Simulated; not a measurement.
A starting guess for OsN$_{3}$:

```
CELL_PARAMETERS angstrom
      3.85970     0.00000     0.00000
      0.00000     3.85970     0.00000
      0.00000     0.00000     3.85970
ATOMIC_POSITIONS crystal
  Os 0.00000 0.00000 0.00000
  N  0.00000 0.50000 0.00000
  N  0.50000 0.00000 0.00000
  N  0.00000 0.00000 0.50000
```

Spin-polarised; directions of the starting spins, atom by atom: ↑ 0 0 0.

**Question.** What pressure does DFT-PBEsol with PAW potentials find here?

**Answer.** -12.1 GPa.

**Question.** Cell and atoms are relaxed under the start's symmetry. What changes?

**Answer.** The volume shrinks by 5.6 % and the energy changes by -32 meV/atom; space group Pm-3m. Structure at the end of this first relaxation, on a coarse k-mesh:
```
CELL_PARAMETERS angstrom
      3.78594     0.00000     0.00000
      0.00000     3.78594     0.00000
      0.00000     0.00000     3.78594
ATOMIC_POSITIONS crystal
  Os 0.00000 0.00000 0.00000
  N  0.00000 0.50000 0.00000
  N  0.50000 0.00000 0.00000
  N  0.00000 0.00000 0.50000
```

The start of the workflow was typed in or built on a structure type; neither database checked (COD, Materials Project) lists it. Its standing as an ambient phase is unchecked. The cell was relaxed with PBEsol under the symmetry of its start; whether a distortion lowers the energy is not shown. The relaxation began spin-polarised and ended with a small total moment of about 0.33 μB per cell, mostly on the N atoms; other magnetic states were not ruled out. The cell computed holds one Os atom, so no antiferromagnetic order between Os atoms was within reach. Its formation energy is positive at this level, so the cell may be metastable or incomplete. Scalar-relativistic: spin–orbit coupling is off unless named, which matters more the heavier the elements.

Potentials: the later of the program's two PAW sets.
